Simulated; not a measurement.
Input file for the program:

Input:
```yaml
crystal:
  lattice:
    - [1.9617020524, -5.1240081333, 0.0]
    - [1.9617020524, 5.1240081333, 0.0]
    - [0.0, 0.0, 3.9351117235]
  atoms:
    - { symbol: K, position: [0.3604337375, 0.6395662625, 0.239613856] }
    - { symbol: K, position: [0.6395662625, 0.3604337375, 0.739613856] }
    - { symbol: H, position: [0.0292546893, 0.9707453107, 0.0910087932] }
    - { symbol: H, position: [0.9707453107, 0.0292546893, 0.5910087932] }
    - { symbol: O, position: [0.1001373654, 0.8998626346, 0.2639673508] }
    - { symbol: O, position: [0.8998626346, 0.1001373654, 0.7639673508] }
kpoints:
  mp_grid: { grid: [8, 8, 7] }
basis: { xc_grid: 2 }
hamiltonian:
  xc: pbesol
  pseudopotentials: { kind: paw }
scf:
  occupations: { method: gaussian, width: 0.01 }
relax:
  f_tol: 0.002
  max_steps: 60
  cell: { stress_tol: 0.015 }
output: { eigenvalues: true }
```

Output (shortened):

```
Pseudopotential: K, paw, valence charge 9
Pseudopotential: H, paw, valence charge 1
Pseudopotential: O, paw, valence charge 6
Functional definition: PBEsol
Crystal: 6 atoms, lattice volume = 79.110 Å³
Basis set: ecut = 420 eV, 1575 PW (Γ), exchange–correlation on 80×80×54 points (8 copies of the dense FFT grid, shifted against one another)
Bands: 22, of which v1, the nominal top of the filled ones, is band 16 counted from 1 (15 counted from 0)
Symmetry: 4 space group operations
Space group: Cmc21 (ITA 36), of the structure as read, at distance tolerance 4.3e-5 Å
k-points: 84 of 448 (time reversal used)
SCF iter   1: F=—  HF=-4188.180470 eV  |F-HF|=—  |Δ(HF+E_count)|=         —  Δρ=9.13e-3  dr2=5.62e-2  ethr=1.77e-3  ⟨swp⟩=7.0  Hψ=10679  notcnv=0
preconditioner: auto → Resta (q_TF=auto, 2.346 Å⁻¹)
SCF iter   2: F=—  HF=-4188.165670 eV  |F-HF|=—  |Δ(HF+E_count)|=   1.48e-2  Δρ=3.00e-3  dr2=3.91e-3  ethr=1.76e-4  ⟨swp⟩=2.0  Hψ=3953  notcnv=0  defer=129
SCF iter   3: F=—  HF=-4188.165046 eV  |F-HF|=—  |Δ(HF+E_count)|=   6.24e-4  Δρ=1.24e-3  dr2=9.51e-4  ethr=1.22e-5  ⟨swp⟩=2.1  Hψ=3212  notcnv=0  defer=131
SCF iter   4: F=—  HF=-4188.165069 eV  |F-HF|=—  |Δ(HF+E_count)|=   2.37e-5  Δρ=3.29e-4  dr2=6.81e-5  ethr=2.97e-6  ⟨swp⟩=2.0  Hψ=2594  notcnv=0  defer=131
SCF iter   5: F=—  HF=-4188.165133 eV  |F-HF|=—  |Δ(HF+E_count)|=   6.40e-5  Δρ=5.80e-5  dr2=4.11e-6  ethr=2.13e-7  ⟨swp⟩=2.2  Hψ=2942  notcnv=0  defer=131
SCF iter   6: F=—  HF=-4188.165139 eV  |F-HF|=—  |Δ(HF+E_count)|=   5.27e-6  Δρ=1.27e-5  dr2=1.07e-7  ethr=1.28e-8  ⟨swp⟩=2.0  Hψ=2918  notcnv=0  defer=131
SCF iter   7: F=-4188.165139 eV  HF=-4188.165139 eV  |F-HF|=1.24e-8  |Δ(HF+E_count)|=   1.45e-7  Δρ=3.10e-6  dr2=6.17e-9  ethr=3.13e-10  ⟨swp⟩=9.6  Hψ=8636  notcnv=0
SCF 1 converged in 7 iterations: F = -4188.165139 eV  dr2 = 6.17e-9
relax step   1: F+E_penalty+E_count = -4188.16513866 eV  Δ(F+E_penalty+E_count) = +0.000e0 eV  max|allowed force component| = 1.277e-3 eV/Å  Δτ_max = 0.0000 Å  P = -0.005 GPa  Ω = 79.110 Å³  (7 SCF iters, dr2 threshold 1.00e-7 eV, accepted)
Crystal: 6 atoms, lattice volume = 79.085 Å³
Basis set: ecut = 420 eV, 1567 PW (Γ), exchange–correlation on 80×80×54 points (8 copies of the dense FFT grid, shifted against one another)
iter 1 solved again at ethr=2.08e-7 eV; its pass at ethr=3.10e-3 eV (dr2=6.65e-5 eV) is discarded
SCF iter   1: F=—  HF=-4188.165167 eV  |F-HF|=—  |Δ(HF+E_count)|=         —  Δρ=2.22e-4  dr2=6.56e-5  ethr=2.08e-7  ⟨swp⟩=2.6  Hψ=10338  notcnv=0
preconditioner: auto → Resta (q_TF=auto, 2.346 Å⁻¹)
SCF iter   2: F=—  HF=-4188.165184 eV  |F-HF|=—  |Δ(HF+E_count)|=   1.68e-5  Δρ=7.87e-5  dr2=8.06e-6  ethr=2.05e-7  ⟨swp⟩=2.2  Hψ=2745  notcnv=0
SCF iter   3: F=—  HF=-4188.165182 eV  |F-HF|=—  |Δ(HF+E_count)|=   2.32e-6  Δρ=3.60e-5  dr2=8.96e-7  ethr=2.52e-8  ⟨swp⟩=2.0  Hψ=2814  notcnv=0
SCF iter   4: F=—  HF=-4188.165181 eV  |F-HF|=—  |Δ(HF+E_count)|=   2.28e-7  Δρ=1.48e-5  dr2=1.61e-7  ethr=2.80e-9  ⟨swp⟩=2.0  Hψ=2810  notcnv=0
SCF iter   5: F=—  HF=-4188.165181 eV  |F-HF|=—  |Δ(HF+E_count)|=   2.76e-8  Δρ=2.80e-6  dr2=6.44e-9  ethr=5.02e-10  ⟨swp⟩=2.1  Hψ=2423  notcnv=0
SCF iter   6: F=-4188.165181 eV  HF=-4188.165181 eV  |F-HF|=6.28e-11  |Δ(HF+E_count)|=   5.22e-9  Δρ=1.01e-6  dr2=5.73e-10  ethr=2.61e-12  ⟨swp⟩=5.0  Hψ=6737  notcnv=0
SCF 2 converged in 6 iterations: F = -4188.165181 eV  dr2 = 5.73e-10
relax step   2: F+E_penalty+E_count = -4188.16518138 eV  Δ(F+E_penalty+E_count) = -4.272e-5 eV  max|allowed force component| = 6.211e-3 eV/Å  Δτ_max = 0.0022 Å  P = +0.006 GPa  Ω = 79.085 Å³  energy of the carried Pulay correction = +5.072e-5 eV  (6 SCF …
Crystal: 6 atoms, lattice volume = 79.103 Å³
iter 1 solved again at ethr=1.07e-7 eV; its pass at ethr=3.10e-3 eV (dr2=3.42e-5 eV) is discarded
SCF iter   1: F=—  HF=-4188.165129 eV  |F-HF|=—  |Δ(HF+E_count)|=         —  Δρ=1.55e-4  dr2=3.39e-5  ethr=1.07e-7  ⟨swp⟩=3.4  Hψ=10374  notcnv=0
preconditioner: auto → Resta (q_TF=auto, 2.346 Å⁻¹)
SCF iter   2: F=—  HF=-4188.165155 eV  |F-HF|=—  |Δ(HF+E_count)|=   2.61e-5  Δρ=5.38e-5  dr2=4.22e-6  ethr=1.06e-7  ⟨swp⟩=2.2  Hψ=2659  notcnv=0
SCF iter   3: F=—  HF=-4188.165154 eV  |F-HF|=—  |Δ(HF+E_count)|=   9.51e-7  Δρ=2.47e-5  dr2=4.34e-7  ethr=1.32e-8  ⟨swp⟩=2.0  Hψ=2807  notcnv=0
SCF iter   4: F=—  HF=-4188.165154 eV  |F-HF|=—  |Δ(HF+E_count)|=   1.56e-7  Δρ=1.04e-5  dr2=8.12e-8  ethr=1.36e-9  ⟨swp⟩=2.0  Hψ=2862  notcnv=0
SCF iter   5: F=—  HF=-4188.165154 eV  |F-HF|=—  |Δ(HF+E_count)|=   1.52e-8  Δρ=2.02e-6  dr2=3.35e-9  ethr=2.54e-10  ⟨swp⟩=2.0  Hψ=2393  notcnv=0
SCF iter   6: F=—  HF=-4188.165154 eV  |F-HF|=—  |Δ(HF+E_count)|=   3.01e-9  Δρ=6.92e-7  dr2=2.57e-10  ethr=1.05e-11  ⟨swp⟩=2.0  Hψ=2856  notcnv=0
SCF iter   7: F=—  HF=-4188.165154 eV  |F-HF|=—  |Δ(HF+E_count)|=  1.11e-10  Δρ=1.73e-7  dr2=1.84e-11  ethr=1.00e-12  ⟨swp⟩=2.3  Hψ=2592  notcnv=0
SCF iter   8: F=-4188.165154 eV  HF=-4188.165154 eV  |F-HF|=1.82e-12  |Δ(HF+E_count)|=  3.64e-11  Δρ=2.66e-8  dr2=3.09e-13  ethr=1.00e-12  ⟨swp⟩=6.0  Hψ=7560  notcnv=0
SCF 3 converged in 8 iterations: F = -4188.165154 eV  dr2 = 3.09e-13
relax step   3: F+E_penalty+E_count = -4188.16515390 eV  Δ(F+E_penalty+E_count) = -1.524e-5 eV  max|allowed force component| = 5.155e-4 eV/Å  Δτ_max = 0.0007 Å  P = -0.001 GPa  Ω = 79.103 Å³  energy of the carried Pulay correction = +1.202e-5 eV  (8 SCF iters, accepted)
Crystal: 6 atoms, lattice volume = 79.103 Å³
iter 1 solved again at ethr=1.06e-7 eV; its pass at ethr=3.10e-3 eV (dr2=3.38e-5 eV) is discarded
SCF iter   1: F=—  HF=-4188.165082 eV  |F-HF|=—  |Δ(HF+E_count)|=         —  Δρ=3.40e-5  dr2=2.02e-8  ethr=1.06e-7  ⟨swp⟩=3.2  Hψ=15573  notcnv=0
preconditioner: auto → Resta (q_TF=auto, 2.346 Å⁻¹)
SCF iter   2: F=—  HF=-4188.165134 eV  |F-HF|=—  |Δ(HF+E_count)|=   5.13e-5  Δρ=1.72e-5  dr2=5.72e-9  ethr=6.32e-11  ⟨swp⟩=3.1  Hψ=3684  notcnv=0
SCF iter   3: F=—  HF=-4188.165138 eV  |F-HF|=—  |Δ(HF+E_count)|=   4.51e-6  Δρ=3.29e-6  dr2=2.69e-9  ethr=1.79e-11  ⟨swp⟩=2.0  Hψ=3024  notcnv=0
SCF iter   4: F=—  HF=-4188.165138 eV  |F-HF|=—  |Δ(HF+E_count)|=   9.82e-8  Δρ=3.95e-7  dr2=2.37e-11  ethr=8.39e-12  ⟨swp⟩=2.0  Hψ=2534  notcnv=0
SCF iter   5: F=-4188.165138 eV  HF=-4188.165138 eV  |F-HF|=9.09e-12  |Δ(HF+E_count)|=   1.44e-9  Δρ=1.21e-7  dr2=4.10e-12  ethr=1.00e-12  ⟨swp⟩=6.0  Hψ=7863  notcnv=0
SCF 4 converged in 5 iterations: F = -4188.165138 eV  dr2 = 4.10e-12
relax step   4: F+E_penalty+E_count = -4188.16513832 eV  Δ(F+E_penalty+E_count) = +1.558e-5 eV  max|allowed force component| = 5.184e-4 eV/Å  Δτ_max = 0.0000 Å  P = -0.001 GPa  Ω = 79.103 Å³  stress off target by 7.55e-3 GPa  SCF on the basis re-selected at …
basis re-selected at this cell: Δ(F+E_penalty+E_count) = +1.558e-5 eV, ΔP =  0.000 GPa vs the last step
the relaxation is at rest under the 4 symmetry operations that the run kept from its start: a minimum is not shown …
SCF converged after 5 iterations
Stability not checked: this state was not tested for a lower state beside it, because too few of the mixer's solves of this state at the end of the SCF gave a …
Free energy (F): -4188.165138 eV
Harris-Foulkes:  -4188.165138 eV  (|F-HF|=9.09e-12)
Internal energy: -4188.165138 eV  (E = F + TS)
E sigma→0 (E₀):  -4188.165138 eV
Fermi energy:    5.561660 eV
--- Per-component energies (eV) ---
  E_band       = -223.670668
  E_kinetic    = 887.114758
  E_local      = -1777.289945  (includes V_loc(G=0)·N_el)
  E_nonlocal   = 127.086504
  E_hartree    = 605.308766
  E_xc         = -432.169582
  E_vxc        = -539.741882  (∫ρ·V_xc dr)
  E_paw        = -1829.323131  (= ΣΔE_a)
  E_vpaw       = -131.460079  (= ΣTr[D̂ρ^β])
  E_aug_tail   = 0.002456  (compensation charges beyond the density's cutoff)
  E_ewald      = -1769.181310
  E_core_change = 0.286346  (= ΣΔE_core)
  E_smearing   =  0.000000  (= −TS)
  E_closure    =  0.000000  (closes the sum)
  Σ components = -4188.165138   (vs F -4188.165138, Δ=0.00e0)
  [band-id]    e_kinetic+e_local+e_nonlocal+2·e_hartree+e_vxc+e_vpaw+e_augmentation_tail = -223.670655   (vs E_band -223.670668, Δ=1.31e-5)
--- Forces (eV/Å), atoms counted from 1 ---
  atom   1  K      0.00000000     0.00051842     0.00038948
  atom   2  K      0.00000000    -0.00051842     0.00038948
  atom   3  H      0.00000000     0.00027240     0.00007108
  atom   4  H      0.00000000    -0.00027240     0.00007108
  atom   5  O      0.00000000     0.00023663    -0.00046078
  atom   6  O      0.00000000    -0.00023663    -0.00046078
  max |Σ_I F_I| component: 4.41e-7 eV/Å
--- Stress (GPa, compression-positive) ---
        0.003640       0.000000       0.000000
        0.000000      -0.007547       0.000000
        0.000000       0.000000      -0.000369
  P = ⅓ Tr σ = -0.0014 GPa (-0.014 kbar)
--- Band table (eV; the first three rows and the last of 84) ---
  k-point 0: bands = ["-24.4924", "-24.3414", "-13.4646", "-12.5058", "-8.4442", "-8.1083", "-7.9851", "-7.8806", "-7.7531", "-7.7438", "-0.5462", "-0.1640", "3.0140", "3.1074", "3.2959", "3.5943", "7.5070", "9.5192", "10.9674", "11.2627", "11.6975", "13.0932"]
  k-point 1: bands = ["-24.4817", "-24.3455", "-13.4280", "-12.5693", "-8.4128", "-8.0901", "-7.9721", "-7.8777", "-7.7799", "-7.7795", "-0.6131", "-0.2052", "2.9892", "3.1403", "3.1479", "3.5061", "7.9239", "9.6803", "10.8970", "11.1238", "12.3480", "12.9381"]
  k-point 2: bands = ["-24.4533", "-24.3589", "-13.3215", "-12.7351", "-8.3229", "-8.0438", "-7.9400", "-7.8811", "-7.8741", "-7.8441", "-0.7181", "-0.3473", "2.9454", "2.9487", "3.1505", "3.2981", "8.9145", "9.9420", "10.8957", "11.1706", "12.9482", "13.0001"]
  k-point 83: bands = ["-24.4013", "-24.3961", "-13.2116", "-12.9882", "-8.1574", "-8.1500", "-7.9280", "-7.8641", "-7.7724", "-7.7447", "-0.9157", "-0.7558", "2.9759", "3.0309", "3.0420", "3.1414", "10.3435", "10.5472", "11.0730", "11.3916", "12.5797", "12.6130"]
--- Relaxed structure (3 steps of the walk, 2 accepted, 1 SCFs on fresh bases) ---
  F+E_penalty+E_count = -4188.16513832 eV   max|allowed force component| = 5.184e-4 eV/Å   (the final SCF, on the basis selected at the relaxed cell)
  cell:  # Å, volume = 79.1026 Å³
    - [1.9620773704626708, -5.122831814471086, 0.0]
    - [1.9620773704626708, 5.122831814471086, 0.0]
    - [0.0, 0.0, 3.934907364347388]
  atoms:
    - { symbol: K, position: [0.3604842306517554, 0.6395157693482446, 0.23971936494944127] }
    - { symbol: K, position: [0.6395157693482446, 0.3604842306517554, 0.7397193649494412] }
    - { symbol: H, position: [0.029270501984824504, 0.9707294980151755, 0.09093859917542353] }
    - { symbol: H, position: [0.9707294980151755, 0.029270501984824504, 0.5909385991754234] }
    - { symbol: O, position: [0.1001583573351536, 0.8998416426648463, 0.26393203587513514] }
    - { symbol: O, position: [0.8998416426648463, 0.1001583573351536, 0.763932035875135] }
```

Cost: about 90 core-seconds (a rough figure) on shared cores.

Space group Cmc2_1. The workflow started from a Materials Project entry (that database holds measured and hypothetical structures alike); the Crystallography Open Database copy checked does not list it. COD files the formula under space group No. 14, so this cell is another polymorph or a model. Its standing as an ambient phase is unchecked. Symmetry was held in the PBEsol relaxation; its stability against distortions is not shown here.

Potentials: the later of the program's two PAW sets.

The program is a plane-wave DFT code.
